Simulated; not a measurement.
Problem. Monolayer HfAs$_{4}$Si$_{2}$ (MA2Z4 (octahedral core, outer Z over the far inner Z)-type, P-3m1 in the vacuum cell, 7 atoms) is relaxed with r²SCAN+D4 (plane waves, PAW). What in-plane lattice and thickness result?

Solution. a = 3.747 Å; 9.76 Å between the outermost nuclei.

Electronic character: metallic. Work function: 4.64 eV. Gap with spin–orbit coupling: none. Bader charges: As -1.35 to -0.78, Si +1.24, Hf +1.79 e.

The layer was typed in or built on a layer type; whether it exists free-standing was not checked. The r²SCAN+D4 relaxation kept the symmetry of its start; whether a distortion lowers the energy is not shown. The run is not spin-polarised. Scalar-relativistic: spin–orbit coupling is off unless named, which matters more the heavier the elements.

Potentials: the later of the program's two PAW sets.
